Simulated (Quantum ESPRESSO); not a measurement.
```
CELL_PARAMETERS angstrom
      5.06907     0.00000     0.00000
     -2.53453     4.38994     0.00000
      0.00000     0.00000     8.55849
ATOMIC_POSITIONS crystal
  Si 0.66667 0.33333 0.93713
  Si 0.33333 0.66667 0.43713
  Si 0.66667 0.33333 0.56287
  Si 0.33333 0.66667 0.06287
  O  0.00000 0.42126 0.00000
  O  0.57874 0.00000 0.50000
  O  0.57874 0.57874 0.00000
  O  0.00000 0.57874 0.50000
  O  0.42126 0.00000 0.00000
  O  0.42126 0.42126 0.50000
  O  0.66667 0.33333 0.75000
  O  0.33333 0.66667 0.25000
```
Geometry: a computed entry of the Materials Project; it was not checked against measured cells. It is SiO2 in P6₃22; whether this form has been observed was not checked. Stability against distortions was not tested. Forces on the atoms reach 0.14 eV/Å at this level.

A lattice sum over point charges, one formal value an element (Si +4, O -2), with no Sternheimer factor, costs far less than a self-consistent run. Taken along the main axis of each site's self-consistent tensor, it gives:

```
site                          V along that axis, point charges (a.u.)
----------------------------  ---------------------------------------
O1 (atoms 5, 6, 7, 8, 9, 10)                                    0.444
O2 (atoms 11, 12)                                               0.495
```

Problem. How do the values of a PBE PAW density (pw.x of a modified build of Quantum ESPRESSO, JTH datasets) with the all-electron reconstruction of Petrilli and co-workers compare?

Solution. 
```json
[
 {"site": "O1", "Vzz, PAW (a.u.)": "0.961", "PAW over point charges": "2.2"},
 {"site": "O2", "Vzz, PAW (a.u.)": "1.017", "PAW over point charges": "2.1"}
]
```
  Cores are frozen. Against all-electron runs on small test molecules, this scheme's |Vzz| missed by −2 to +6 % on O.
